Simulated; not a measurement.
An unnamed-code run. Input:

Unnamed-code input:
```yaml
crystal:
  lattice:
    - [0.0, 2.91558, 2.91558]
    - [2.91558, 0.0, 2.91558]
    - [2.91558, 2.91558, 0.0]
  atoms:
    - { symbol: As, position: [0.0, 0.0, 0.0] }
    - { symbol: As, position: [0.25, 0.25, 0.25] }
kpoints:
  mp_grid: { grid: [7, 7, 7] }
basis: { xc_grid: 2 }
hamiltonian:
  xc: pbe
  pseudopotentials: { kind: paw }
scf:
  occupations: { method: gaussian, width: 0.05 }
relax:
  f_tol: 0.02
  max_steps: 150
  cell: {}
output: { eigenvalues: true }
```

Output (shortened):

```
Relaxation: its limit of steps is 150 (relax.max_steps)
Pseudopotentials: kind: paw
Pseudopotential: As, paw, valence charge 15
Functional definition: PBE
Crystal: 2 atoms, lattice volume = 49.568 Å³
Basis set: ecut = 420 eV, 941 PW (Γ), exchange–correlation on 60×60×60 points (8 copies of the dense FFT grid, shifted against one another)
Bands: 19, of which v1, the nominal top of the filled ones, is band 15 counted from 1 (14 counted from 0)
Symmetry: 48 space group operations
Space group: Fd-3m (ITA 227), of the structure as read, at distance tolerance 3.7e-5 Å
k-points: 20 of 343
Initial wavefunctions: pseudopotential atomic-orbital guess
Eigensolver: davidson
Functional: x = pbe(κ = 0.804, μ = 0.2195149727645171), c = pbe(β = 0.06672455060314922)
all-band conjugate gradients solve this SCF's bands
SCF 1 converged in 6 iterations: F = -9711.401006 eV  dr2 = 6.86e-10
relax step   1: F+E_penalty+E_count = -9711.40100626 eV  Δ(F+E_penalty+E_count) = +0.000e0 eV  max|allowed force component| = 2.313e-17 eV/Å  Δτ_max = 0.0000 Å  P = +8.980 GPa  Ω = 49.568 Å³  (6 SCF iters, dr2 threshold 1.00e-7 eV, accepted)
density extrapolation: transplant  |δρ|_rms = 1.745e-2 e/Å³  SAD shift = 1.899e-1 e/Å³
Crystal: 2 atoms, lattice volume = 57.015 Å³
Basis set: ecut = 420 eV, 1139 PW (Γ), exchange–correlation on 60×60×60 points (8 copies of the dense FFT grid, shifted against one another)
Initial density: handed on by an earlier stage of this run
Initial wavefunctions: those handed on with the density
SCF 2 converged in 6 iterations: F = -9711.598847 eV  dr2 = 2.35e-9
relax step   2: F+E_penalty+E_count = -9711.59884678 eV  Δ(F+E_penalty+E_count) = -1.978e-1 eV  max|allowed force component| = 5.551e-17 eV/Å  Δτ_max = 0.0000 Å  P = +0.465 GPa  Ω = 57.015 Å³  energy of the carried Pulay correction = -8.319e-4 eV  (6 SCF …
density extrapolation: transplant  |δρ|_rms = 1.544e-2 e/Å³  SAD shift = 1.073e-2 e/Å³
Crystal: 2 atoms, lattice volume = 57.486 Å³
SCF 3 converged in 4 iterations: F = -9711.599609 eV  dr2 = 6.29e-8
relax step   3: F+E_penalty+E_count = -9711.59960891 eV  Δ(F+E_penalty+E_count) = -7.621e-4 eV  max|allowed force component| = 6.014e-17 eV/Å  Δτ_max = 0.0000 Å  P = +0.091 GPa  Ω = 57.486 Å³  energy of the carried Pulay correction = -8.807e-4 eV  (4 SCF …
density extrapolation: transplant  |δρ|_rms = 1.534e-2 e/Å³  SAD shift = 2.602e-3 e/Å³
Crystal: 2 atoms, lattice volume = 57.601 Å³
SCF 4 converged in 4 iterations: F = -9711.599630 eV  dr2 = 2.86e-9
relax step   4: F+E_penalty+E_count = -9711.59963014 eV  Δ(F+E_penalty+E_count) = -2.124e-5 eV  max|allowed force component| = 8.095e-17 eV/Å  Δτ_max = 0.0000 Å  P = +0.002 GPa  Ω = 57.601 Å³  energy of the carried Pulay correction = -8.925e-4 eV  (4 SCF …
Crystal: 2 atoms, lattice volume = 57.601 Å³
Initial wavefunctions: pseudopotential atomic-orbital guess (no wavefunctions were taken with the density)
SCF 5 converged in 6 iterations: F = -9711.601097 eV  dr2 = 1.01e-12
relax step   5: F+E_penalty+E_count = -9711.60109744 eV  Δ(F+E_penalty+E_count) = -1.467e-3 eV  max|allowed force component| = 7.170e-17 eV/Å  Δτ_max = 0.0000 Å  P = +0.036 GPa  Ω = 57.601 Å³  stress off target by 3.64e-2 GPa  SCF on the basis re-selected at …
SCF converged after 6 iterations
Free energy (F): -9711.601097 eV
Harris-Foulkes:  -9711.601097 eV  (|F-HF|=0.00e0)
Internal energy: -9711.595798 eV  (E = F + TS)
E sigma→0 (E₀):  -9711.598448 eV
Entropy (-TS):   -0.005299 eV (-2.650 meV/atom)
Fermi energy:    7.001277 eV
--- Per-component energies (eV) ---
  E_band       = -573.987602
  E_kinetic    = 202.647510
  E_local      = -4054.160294  (includes V_loc(G=0)·N_el)
  E_nonlocal   = -1342.312732
  E_hartree    = 2154.156631
  E_xc         = -157.223847
  E_vxc        = -156.565425  (∫ρ·V_xc dr)
  E_paw        = -3667.832589  (= ΣΔE_a)
  E_vpaw       = 468.090007  (= ΣTr[D̂ρ^β])
  E_aug_tail   = 0.000018  (compensation charges beyond the density's cutoff)
  E_ewald      = -2846.870496
  E_smearing   = -0.005299  (= −TS)
  E_closure    = 0.000000  (closes the sum)
  Σ components = -9711.601097   (vs F -9711.601097, Δ=0.00e0)
--- Forces (eV/Å), atoms counted from 1 ---
  atom   1  As     0.00000000     0.00000000     0.00000000
  atom   2  As     0.00000000     0.00000000     0.00000000
  max |Σ_I F_I| component: 1.11e-16 eV/Å
--- Stress (GPa, compression-positive) ---
        0.036408       0.000000       0.000000
        0.000000       0.036408       0.000000
        0.000000       0.000000       0.036408
  P = ⅓ Tr σ = 0.0364 GPa (0.364 kbar)
  The stress holds the Pulay correction. Without it, at fixed plane waves, as pw.x and ABINIT print it: P = 0.0200 GPa
  The stress includes an estimate of the error left by incomplete SCF convergence (largest component 0.0000 GPa).
--- Band table (eV; the first three rows and the last of 20) ---
  k-point 0: bands = ["-29.1798", "-29.1798", "-29.1798", "-29.1674", "-29.1674", "-29.1227", "-29.1227", "-29.1175", "-29.1175", "-29.1175", "-6.7606", "0.7469", "4.7667", "4.7667", "4.7667", "7.4781", "7.4781", "7.4781", "11.6777"]
  k-point 1: bands = ["-29.1815", "-29.1815", "-29.1787", "-29.1649", "-29.1649", "-29.1258", "-29.1258", "-29.1186", "-29.1150", "-29.1150", "-6.5878", "0.0474", "4.5283", "4.5283", "4.7698", "7.8297", "7.8297", "7.9245", "12.4844"]
  k-point 2: bands = ["-29.1841", "-29.1841", "-29.1762", "-29.1609", "-29.1609", "-29.1298", "-29.1298", "-29.1211", "-29.1121", "-29.1121", "-6.1100", "-1.3071", "4.1312", "4.1312", "4.4729", "8.3994", "8.3994", "9.4034", "13.4600"]
  k-point 19: bands = ["-29.1911", "-29.1892", "-29.1597", "-29.1494", "-29.1481", "-29.1437", "-29.1426", "-29.1347", "-29.1066", "-29.1048", "-4.4730", "-3.6558", "2.1898", "2.8191", "6.9927", "8.3784", "9.9776", "10.1551", "13.1097"]
  band table: 19 of 19 bands, residual norms ≤ 1.0e-3 eV
--- Relaxed structure (4 steps of the walk, 4 accepted, 1 SCFs on fresh bases) ---
  F+E_penalty+E_count = -9711.60109744 eV   max|allowed force component| = 7.170e-17 eV/Å   (the final SCF, on the basis selected at the relaxed cell)
to start a new deck from the relaxed geometry:
  cell:  # Å, volume = 57.6013 Å³
    - [0.0, 3.0652599047686895, 3.0652599047686895]
    - [3.0652599047686895, 0.0, 3.0652599047686895]
    - [3.0652599047686895, 3.0652599047686895, 0.0]
  atoms:
    - { symbol: As, position: [0.0, 0.0, 0.0] }
    - { symbol: As, position: [0.25, 0.25, 0.25] }
```

Cost: roughly 6 core-seconds on shared cores.

The start of the workflow was typed in or built on a structure type; neither database checked (COD, Materials Project) lists it. It is not the phase usual at ambient conditions (space group No. 166). The cell was relaxed with PBE under the symmetry of its start; its stability against distortions is not shown here. Scalar-relativistic: spin–orbit coupling is off unless named, which matters more the heavier the elements.

Potentials: the later of the program's two PAW sets.

The unnamed code is a plane-wave DFT program.
